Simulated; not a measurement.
The relaxed structure here is a generated cell of Os: the first start was made by a random draw of sites in a space group, and the end was not matched to a known phase here, so it may be hypothetical. Known forms of Os include space group No. 194.

One stationary structure of Os. All values below come from r2SCAN (plane waves to 500 eV, PAW, scalar-relativistic).

```xyz
1
Lattice="0.0000 1.9160 1.9160 1.9160 0.0000 1.9160 1.9160 1.9160 0.0000" Properties=species:S:1:pos:R:3 pbc="T T T"
Os     0.0000     0.0000     0.0000
```

Determine the symmetry and give the standard cell with its independent sites.

Space group Fm-3m (No. 225); a = b = c = 3.8321 Å, α = β = γ = 90.00°

```csv
atom,site,symmetry,x,y,z
Os,4a,m-3m,0.0000,0.0000,0.0000
```

This is the fcc (Cu type).

Give the shortest distances between elements (the closest pairs, up to four, under 3.6 Å).

Os–Os 2.71 Å.

The volume per atom comes out as 14.07 Å³. The band gap is no gap (metallic). The density of states at the Fermi level is about 0.84 states/eV/atom (0.05 eV Fermi–Dirac broadening, 21×21×21 k-mesh).

No spin polarisation in the result.

The run could not lose the symmetry of its start; a randomly shaken copy of 2 atoms returns to this structure.
